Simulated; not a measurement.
The current through a thin insulator falls as exp(−2kd), with k the slowest decay constant of states in the gap.

The reference row is sapphire. The Fermi level is put at mid-gap. Of the planes computed for each crystal, the one with the slowest decay is listed. Wanted: the thickness for 8 decades of attenuation, and how many decades a 1.5 nm film gains over the reference.

Methods, by column: plane, in the cell as filed, gap, decay constant k, slowest state: r²SCAN, complex band structure, on cells taken as filed or relaxed beforehand.

Not checked to be the ambient phase: Zn2PHO5 (P-1, aP18); Na2NiO2 (Cmc2₁, oS20); Li3VO4 (Pmn2₁, oP16). Run without spin polarisation: Na2NiO2 (Cmc2₁, oS20), Li3VO4 (Pmn2₁, oP16). Cells under pressure at the level used (negative: too large): sapphire −7 GPa, Zn2PHO5 (P-1, aP18) −6 GPa, Na2NiO2 (Cmc2₁, oS20) −5 GPa. Spin–orbit coupling is left out unless named.

```tsv
crystal	plane, in the cell as filed	gap on the mesh (eV)	k at mid-gap (1/Å)	planes computed	slowest state
sapphire (α-Al2O3), reference	(001)	6.77	0.391	3	at Γ
Zn2PHO5 (P-1, aP18)	(110)	3.78	0.355	2	at Γ
Na2NiO2 (Cmc2₁, oS20)	(010)	1.33	0.543	1	at Γ
Li3VO4 (Pmn2₁, oP16)	(110)	4.37	0.605	1	off Γ
```

Definitions used: decades per nm = 2k × 10 Å/ln 10 = 8.686 k; thickness = 8/(decades per nm); extra decades of a 1.5 nm film = 1.5 × (row − reference).

From the table, find decades per nm, thickness and decades beyond the reference for Zn2PHO5 (P-1, aP18).


- decades per nm: 8.686 × 0.355 = 3.084
- thickness: 8/3.084 = 2.59 nm
- decades beyond the reference: 1.5 × (3.084 − 3.396) = −0.5

Put the candidates in order of decades per nm, highest first.

The same steps for every row:

| crystal | decades per nm | thickness (nm) | decades beyond the reference |
|---|---|---|---|
| sapphire (α-Al2O3), reference | 3.396 | 2.36 | 0.0 |
| Zn2PHO5 (P-1, aP18) | 3.084 | 2.59 | −0.5 |
| Na2NiO2 (Cmc2₁, oS20) | 4.716 | 1.70 | 2.0 |
| Li3VO4 (Pmn2₁, oP16) | 5.255 | 1.52 | 2.8 |

Ranking by decades per nm, highest first: Li3VO4 (Pmn2₁, oP16) (5.255 ± 0.32), Na2NiO2 (Cmc2₁, oS20) (4.716 ± 0.28), sapphire (3.396 ± 0.20), Zn2PHO5 (P-1, aP18) (3.084 ± 0.19). The ± follows from allowances picked for this note (decay constant k 6 %), carried to first order and added in quadrature; ≈ joins neighbours closer than their two ± added in quadrature. On this figure 2 of 3 candidates do clearly better than the reference.

The gaps are the functional's own, as a rule smaller than measured ones, and k shrinks with them; planes not computed could decay more slowly; interface matching and symmetry filtering by the electrodes are not included. Where several phases of a formula are at hand, those over 0.1 eV/atom above the lowest were not drawn (by r²SCAN where it compared them, else by the largest value; a layered or molecular lowest phase counts only with a dispersion term); other phases could lie lower still. Crystals of Pb, Bi, Tl or Hg, those whose gap spin–orbit coupling moves by over 0.3 eV, and those of Te, I or Sb with no such test at hand were not drawn. Rows were sampled with a lean to familiar crystals, related or not, whatever their agreement with measurement; tables with many equal figures were not kept. Limits of the draw: gap over 1 eV, no layered crystals, primitive or conventional cells alone; no unfamiliar magnets, and cubic perovskites only if shown or known to be stable. As a rule kept out of such tables: 4f compounds, open-shell compounds run without a Hubbard term, cells found unstable in the tests at hand, cells close to a higher symmetry, and runs set to a pressure or over 12 % in volume from the crystal's fullest run.
